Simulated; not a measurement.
Calculated with an electronic-structure code: La2Br3, relaxation

Launch command:

```bash
dft run input.yaml --threads 2 --pin off --max-ram 3584MiB --backend cpu --events-out ev --progress --plain --runs-dir out
```

input.yaml:

```yaml
crystal:
  lattice:
    - [4.88733529, 0.00300883, -0.00465955]
    - [-2.44106175, 4.22064621, -0.00259541]
    - [-0.00725695, -0.00885674, 7.6190347]
  atoms:
    - { symbol: La, position: [0.337974, 0.65214, 0.250896] }
    - { symbol: La, position: [0.684533, 0.33415, 0.751175] }
    - { symbol: Br, position: [0.249029, 0.257023, 0.997444] }
    - { symbol: Br, position: [0.738492, 0.98728, 0.003128] }
    - { symbol: Br, position: [0.985507, 0.741046, 0.999814] }
kpoints:
  mp_grid: { grid: [4, 4, 3], shift: [0.5, 0.5, 0.5] }
magnetization:
  spin_polarized: false
scf:
  occupations: { method: fermi_dirac }
  lower_state_search: "off"
hamiltonian:
  pseudopotentials: { kind: paw }
  xc: lda
basis:
  ecutwfc: 420
  fft_grid_basis: typed
relax:
  max_steps: 40
  cell: { p_target: 20.0 }
output:
  forces: true
  stress: true
  eigenvalues: true
  populations: true
  elf: true
  write_potential: true
  volumetric_format: npy
  dos:
    e_range: [-12, 8]
    de: 0.05
    projected: { site_lists: { Br: [Br], La: [La] } }
  bader: false
checkpoint:
  read: saved_state
```

Origin of the cell: a known structure type with other elements, at an estimated volume, so it need not be a known compound.

The smearing width isn't typed, so it takes its default of 0.1 eV.

The saved state is a converged single point of the same cell.

Steps («new basis» is an SCF on plane waves selected anew at the same cell):

| step | ΔH (meV/atom) | max force component (eV/Å) | P (GPa) | volume (Å³) | SCF iterations | step was |
| --- | --- | --- | --- | --- | --- | --- |
| 1 | 0.0 | 16.636 | 31.70 | 157.22 | 7 | accepted |
| 2 | -1282.4 | 5.033 | 21.58 | 156.36 | 7 | accepted |
| 3 | -1716.9 | 2.479 | 17.41 | 150.82 | 8 | accepted |
| 4 | -1995.1 | 1.429 | 17.00 | 143.26 | 8 | accepted |
| 5 | -2254.2 | 2.172 | 16.83 | 136.11 | 8 | accepted |
| 6 | -2533.2 | 2.510 | 17.65 | 127.95 | 8 | accepted |
| 7 | -2817.8 | 2.482 | 20.31 | 120.07 | 8 | accepted |
| 8 | -3091.0 | 1.942 | 22.53 | 113.84 | 8 | accepted |
| 9 | -3279.1 | 1.495 | 24.02 | 110.85 | 8 | accepted |
| 10 | -3395.9 | 1.248 | 23.14 | 110.83 | 7 | accepted |
| 11 | -3496.5 | 1.239 | 20.95 | 112.22 | 7 | accepted |
| 12 | -3603.0 | 1.274 | 20.49 | 112.22 | 7 | accepted |
| 13 | -3716.0 | 1.279 | 19.51 | 112.24 | 8 | accepted |
| 14 | -3802.7 | 0.987 | 19.44 | 111.26 | 7 | accepted |
| 15 | -3867.0 | 0.237 | 20.22 | 109.75 | 7 | accepted |
| 16 | -3895.6 | 0.389 | 20.70 | 108.83 | 7 | accepted |
| 17 | -3927.4 | 0.591 | 20.15 | 108.81 | 7 | accepted |
| 18 | -3952.4 | 0.563 | 20.06 | 108.37 | 7 | accepted |
| 19 | -4009.1 | 0.678 | 21.29 | 106.07 | 8 | accepted |
| 20 | -4049.2 | 0.627 | 22.54 | 104.37 | 7 | accepted |
| 21 | -4052.2 | 0.632 | 18.63 | 106.49 | 8 | accepted |
| 22 | -4102.9 | 0.211 | 19.79 | 104.44 | 8 | accepted |
| 23 | -4104.1 | 0.039 | 20.15 | 104.27 | 6 | accepted |
| 24 | -4104.3 | 0.021 | 20.04 | 104.33 | 5 | accepted |
| 25 | -4104.4 | 0.011 | 20.05 | 104.37 | 6 | accepted |
| 26 | -4104.4 | 0.015 | 19.95 | 104.49 | 6 | accepted |
| 27 | -4104.4 | 0.002 | 20.00 | 104.44 | 6 | accepted |
| 28 | -4109.6 | 0.002 | 20.36 | 104.44 | 6 | new basis |
| 29 | -4110.2 | 0.008 | 20.01 | 104.79 | 5 | accepted |
| 30 | -4110.2 | 0.012 | 20.03 | 104.83 | 6 | accepted |
| 31 | -4110.2 | 0.002 | 20.00 | 104.85 | 5 | accepted |
| 32 | -4110.3 | 0.002 | 20.00 | 104.85 | 5 | new basis |

Step 1, with forces in eV/Å:

```xyz
5
Lattice="4.887 0.003 -0.005 -2.441 4.221 -0.003 -0.007 -0.009 7.619" Properties=species:S:1:pos:R:3:forces:R:3 pbc="T T T" step=1
La    0.058    2.751    1.908   -0.529    0.210    3.586
La    2.524    1.406    5.719   -0.095   -0.420   -3.507
Br    0.582    1.077    7.598    7.672   12.247   -1.041
Br    1.199    4.169    0.018  -16.636    1.033    0.315
Br    3.000    3.122    7.611    9.589  -13.070    0.647
```

Step 2, with forces in eV/Å:

```xyz
5
Lattice="4.896 0.002 -0.010 -2.447 4.242 0.004 -0.016 -0.001 7.527" Properties=species:S:1:pos:R:3:forces:R:3 pbc="T T T" step=2
La    0.039    2.772    2.011   -0.170   -0.044    2.841
La    2.520    1.405    5.526   -0.073   -0.112   -2.835
Br    0.666    1.227    7.484    2.502    3.836   -0.852
Br    1.006    4.208    0.025   -5.033    0.311    0.348
Br    3.117    2.995    7.535    2.774   -3.991    0.497
```

Step 3, with forces in eV/Å:

```xyz
5
Lattice="4.918 -0.008 -0.014 -2.466 4.268 -0.002 -0.022 -0.017 7.193" Properties=species:S:1:pos:R:3:forces:R:3 pbc="T T T" step=3
La    0.033    2.768    2.099   -0.035   -0.109    1.421
La    2.527    1.395    5.092    0.075   -0.100   -1.464
Br    0.699    1.272    7.102    1.112    1.964   -0.957
Br    0.930    4.239    0.038   -2.479    0.232    0.445
Br    3.152    2.933    7.218    1.327   -1.988    0.556
```

Step 4, with forces in eV/Å:

```xyz
5
Lattice="4.918 -0.013 -0.027 -2.471 4.278 -0.016 -0.043 -0.055 6.820" Properties=species:S:1:pos:R:3:forces:R:3 pbc="T T T" step=4
La    0.037    2.731    2.106    0.116   -0.158    0.936
La    2.538    1.363    4.683    0.296   -0.134   -0.989
Br    0.688    1.290    6.637    0.204    0.730   -1.429
Br    0.857    4.266    0.055   -0.939    0.145    0.705
Br    3.144    2.859    6.866    0.323   -0.584    0.778
```

Step 6, with forces in eV/Å:

```xyz
5
Lattice="4.891 -0.030 -0.053 -2.471 4.265 -0.057 -0.084 -0.153 6.159" Properties=species:S:1:pos:R:3:forces:R:3 pbc="T T T" step=6
La    0.088    2.479    2.043    0.391   -0.312    0.957
La    2.690    1.288    4.017    0.923   -0.335   -1.034
Br    0.576    1.297    5.663   -0.794   -0.265   -2.510
Br    0.677    4.325    0.149    0.377    0.023    1.551
Br    3.025    2.739    6.292   -0.897    0.890    1.036
```

Step 7, with forces in eV/Å:

```xyz
5
Lattice="4.876 -0.034 -0.078 -2.467 4.261 -0.072 -0.123 -0.203 5.810" Properties=species:S:1:pos:R:3:forces:R:3 pbc="T T T" step=7
La    0.120    2.395    1.977    0.693   -0.573    1.304
La    2.737    1.217    3.692    0.734   -0.512   -1.566
Br    0.496    1.288    5.183   -0.824   -0.315   -2.482
Br    0.616    4.355    0.188    0.596    0.118    1.769
Br    2.937    2.698    5.957   -1.199    1.282    0.974
```

Step 8, with forces in eV/Å:

```xyz
5
Lattice="4.888 -0.038 -0.101 -2.477 4.262 -0.087 -0.160 -0.251 5.501" Properties=species:S:1:pos:R:3:forces:R:3 pbc="T T T" step=8
La    0.175    2.296    1.924    0.737   -0.489    0.638
La    2.793    1.120    3.382   -0.147   -0.459   -1.478
Br    0.409    1.283    4.759   -0.088   -0.260   -1.942
Br    0.577    4.399    0.238    0.306    0.221    1.798
Br    2.848    2.697    5.651   -0.808    0.987    0.985
```

Step 9, with forces in eV/Å:

```xyz
5
Lattice="4.945 -0.052 -0.079 -2.518 4.233 -0.184 -0.124 -0.405 5.353" Properties=species:S:1:pos:R:3:forces:R:3 pbc="T T T" step=9
La    0.287    2.081    1.765    0.554   -0.423    0.050
La    2.861    0.986    3.245   -0.192   -0.028   -0.767
Br    0.416    1.147    4.467   -0.024   -0.325   -1.495
Br    0.537    4.410    0.248   -0.051    0.094    0.999
Br    2.858    2.580    5.566   -0.287    0.682    1.213
```

Step 10, with forces in eV/Å:

```xyz
5
Lattice="5.035 -0.064 -0.074 -2.573 4.195 -0.238 -0.118 -0.500 5.323" Properties=species:S:1:pos:R:3:forces:R:3 pbc="T T T" step=10
La    0.383    1.912    1.666    0.237   -0.269   -0.635
La    2.914    0.945    3.193   -0.135    0.435    0.276
Br    0.408    1.045    4.315   -0.025   -0.420   -0.916
Br    0.509    4.377    0.258   -0.207   -0.112    0.027
Br    2.871    2.496    5.620    0.130    0.366    1.248
```

Step 11, with forces in eV/Å:

```xyz
5
Lattice="5.142 -0.070 -0.078 -2.631 4.147 -0.260 -0.123 -0.541 5.350" Properties=species:S:1:pos:R:3:forces:R:3 pbc="T T T" step=11
La    0.442    1.797    1.584   -0.118   -0.143   -0.644
La    2.961    0.995    3.216    0.243    0.603    0.460
Br    0.410    0.957    4.251   -0.188   -0.550   -0.920
Br    0.495    4.304    0.246   -0.165   -0.006   -0.135
Br    2.905    2.437    5.761    0.229    0.095    1.239
```

Step 12, with forces in eV/Å:

```xyz
5
Lattice="5.244 -0.075 -0.082 -2.687 4.103 -0.267 -0.131 -0.558 5.309" Properties=species:S:1:pos:R:3:forces:R:3 pbc="T T T" step=12
La    0.457    1.727    1.503   -0.258    0.165   -0.724
La    3.029    1.091    3.202    0.221    0.630    0.785
Br    0.410    0.846    4.137   -0.023   -0.797   -1.081
Br    0.486    4.239    0.221   -0.084    0.032   -0.254
Br    2.950    2.389    5.839    0.144   -0.030    1.274
```

Step 13, with forces in eV/Å:

```xyz
5
Lattice="5.321 -0.077 -0.088 -2.727 4.077 -0.279 -0.139 -0.584 5.275" Properties=species:S:1:pos:R:3:forces:R:3 pbc="T T T" step=13
La    0.436    1.721    1.415   -0.197    0.187   -0.462
La    3.087    1.181    3.215    0.184    0.472    0.848
Br    0.429    0.685    4.027   -0.020   -0.812   -1.279
Br    0.482    4.204    0.175   -0.008    0.101   -0.287
Br    2.983    2.339    5.914    0.041    0.052    1.181
```

Step 15, with forces in eV/Å:

```xyz
5
Lattice="5.276 -0.152 -0.134 -2.769 4.155 -0.338 -0.212 -0.734 5.184" Properties=species:S:1:pos:R:3:forces:R:3 pbc="T T T" step=15
La    0.346    1.757    1.222    0.113   -0.216   -0.070
La    3.017    1.199    3.244   -0.028    0.134    0.237
Br    0.359    0.344    3.757   -0.019   -0.007   -0.141
Br    0.393    4.232   -0.017    0.030    0.021   -0.180
Br    2.823    2.156    5.952   -0.096    0.068    0.154
```

Step 16, with forces in eV/Å:

```xyz
5
Lattice="5.193 -0.297 -0.226 -2.853 4.243 -0.342 -0.354 -0.823 5.249" Properties=species:S:1:pos:R:3:forces:R:3 pbc="T T T" step=16
La    0.261    1.676    1.169   -0.131    0.223    0.057
La    2.822    1.163    3.301    0.126    0.142    0.275
Br    0.172    0.302    3.736   -0.072   -0.027    0.303
Br    0.231    4.169   -0.180   -0.186   -0.283   -0.389
Br    2.528    1.937    6.041    0.264   -0.055   -0.247
```

Step 17, with forces in eV/Å:

```xyz
5
Lattice="5.158 -0.392 -0.296 -2.918 4.274 -0.337 -0.462 -0.876 5.345" Properties=species:S:1:pos:R:3:forces:R:3 pbc="T T T" step=17
La    0.182    1.644    1.164    0.002    0.167    0.347
La    2.698    1.125    3.383    0.030    0.129    0.148
Br    0.034    0.267    3.806   -0.126   -0.283   -0.013
Br    0.113    4.081   -0.320    0.058   -0.136   -0.591
Br    2.365    1.778    6.128    0.035    0.123    0.109
```

Step 18, with forces in eV/Å:

```xyz
5
Lattice="5.175 -0.467 -0.343 -2.991 4.253 -0.323 -0.536 -0.893 5.417" Properties=species:S:1:pos:R:3:forces:R:3 pbc="T T T" step=18
La    0.133    1.614    1.208   -0.208    0.563    0.035
La    2.620    1.088    3.443   -0.041   -0.389    0.024
Br   -0.067    0.189    3.866   -0.370    0.056    0.225
Br    0.062    3.986   -0.460    0.309   -0.138   -0.156
Br    2.256    1.680    6.218    0.311   -0.092   -0.129
```

Step 19, with forces in eV/Å:

```xyz
5
Lattice="5.259 -0.635 -0.424 -3.177 4.258 -0.299 -0.662 -0.922 5.403" Properties=species:S:1:pos:R:3:forces:R:3 pbc="T T T" step=19
La    0.027    1.683    1.255   -0.194    0.487    0.378
La    2.467    0.859    3.376    0.007   -0.540   -0.678
Br   -0.294    0.060    3.879   -0.181   -0.069   -0.036
Br   -0.004    3.845   -0.589    0.123   -0.004    0.345
Br    2.126    1.533    6.145    0.246    0.126   -0.009
```

Step 20, with forces in eV/Å:

```xyz
5
Lattice="5.353 -0.752 -0.471 -3.326 4.276 -0.288 -0.736 -0.945 5.343" Properties=species:S:1:pos:R:3:forces:R:3 pbc="T T T" step=20
La   -0.063    1.764    1.298   -0.044   -0.143    0.511
La    2.408    0.659    3.238    0.229    0.061   -0.627
Br   -0.441   -0.033    3.848    0.556    0.081   -0.081
Br   -0.038    3.771   -0.623   -0.504   -0.037    0.331
Br    2.078    1.456    6.015   -0.237    0.039   -0.135
```

Step 21, with forces in eV/Å:

```xyz
5
Lattice="5.428 -0.702 -0.426 -3.320 4.271 -0.289 -0.665 -0.907 5.301" Properties=species:S:1:pos:R:3:forces:R:3 pbc="T T T" step=21
La   -0.059    1.822    1.363    0.306   -0.607    0.332
La    2.566    0.657    3.136    0.328    0.401    0.122
Br   -0.334   -0.013    3.835    0.373    0.116    0.162
Br   -0.012    3.820   -0.507   -0.374    0.081   -0.493
Br    2.234    1.582    5.953   -0.632    0.010   -0.123
```

Step 22, with forces in eV/Å:

```xyz
5
Lattice="5.492 -0.861 -0.540 -3.490 4.357 -0.191 -0.843 -0.832 5.210" Properties=species:S:1:pos:R:3:forces:R:3 pbc="T T T" step=22
La   -0.209    1.841    1.448    0.008   -0.048   -0.155
La    2.485    0.607    2.940    0.057    0.050    0.127
Br   -0.397    0.044    3.831    0.003    0.058    0.211
Br   -0.171    3.811   -0.516   -0.058   -0.013    0.004
Br    1.844    1.565    5.755   -0.009   -0.048   -0.187
```

Step 24, with forces in eV/Å:

```xyz
5
Lattice="5.471 -0.870 -0.510 -3.487 4.333 -0.207 -0.796 -0.834 5.256" Properties=species:S:1:pos:R:3:forces:R:3 pbc="T T T" step=24
La   -0.193    1.814    1.444    0.021   -0.011    0.000
La    2.504    0.592    3.001   -0.021    0.012    0.000
Br   -0.361    0.037    3.878    0.014   -0.010   -0.011
Br   -0.190    3.787   -0.509    0.000   -0.001    0.000
Br    1.876    1.535    5.823   -0.014    0.010    0.012
```

Step 26, with forces in eV/Å:

```xyz
5
Lattice="5.473 -0.881 -0.503 -3.497 4.326 -0.207 -0.785 -0.828 5.278" Properties=species:S:1:pos:R:3:forces:R:3 pbc="T T T" step=26
La   -0.191    1.805    1.450   -0.014    0.010    0.004
La    2.505    0.588    3.026    0.015   -0.008   -0.003
Br   -0.354    0.038    3.892   -0.003    0.002    0.005
Br   -0.199    3.774   -0.504   -0.001   -0.001   -0.003
Br    1.883    1.527    5.863    0.003   -0.003   -0.004
```

Step 28, with forces in eV/Å:

```xyz
5
Lattice="5.473 -0.881 -0.503 -3.497 4.325 -0.207 -0.785 -0.828 5.279" Properties=species:S:1:pos:R:3:forces:R:3 pbc="T T T" step=28
La   -0.192    1.806    1.451    0.001   -0.001   -0.001
La    2.506    0.586    3.025   -0.002    0.001    0.001
Br   -0.353    0.038    3.893    0.002   -0.001    0.001
Br   -0.199    3.772   -0.505    0.000    0.000    0.000
Br    1.882    1.526    5.863   -0.002    0.001   -0.001
```

Step 32, with forces in eV/Å:

```xyz
5
Lattice="5.511 -0.928 -0.491 -3.557 4.330 -0.205 -0.766 -0.813 5.299" Properties=species:S:1:pos:R:3:forces:R:3 pbc="T T T" step=32
La   -0.202    1.794    1.463    0.002    0.002    0.000
La    2.522    0.561    3.051   -0.002   -0.002    0.000
Br   -0.343    0.041    3.910    0.001    0.000   -0.001
Br   -0.235    3.749   -0.496    0.000    0.000    0.000
Br    1.897    1.500    5.902   -0.001    0.000    0.001
```

| Property | Result |
| --- | --- |
| Enthalpy lowered by | 4110.3 meV/atom |
| Volume change | -33.31 % |
| Final pressure | 20.00 GPa |
| Relaxation steps listed | 32 |

Caveats: no moments, though an odd count or open d shells may carry them; no spin-orbit coupling, though heavy elements are present; the given cell is far from equilibrium, with atoms too close or a volume far off; the k mesh is coarse if the cell is a metal.

The run took 7.9 min on 2 threads of Arm Neoverse N1, on a shared host, peak memory 0.58 GiB, from a saved density.
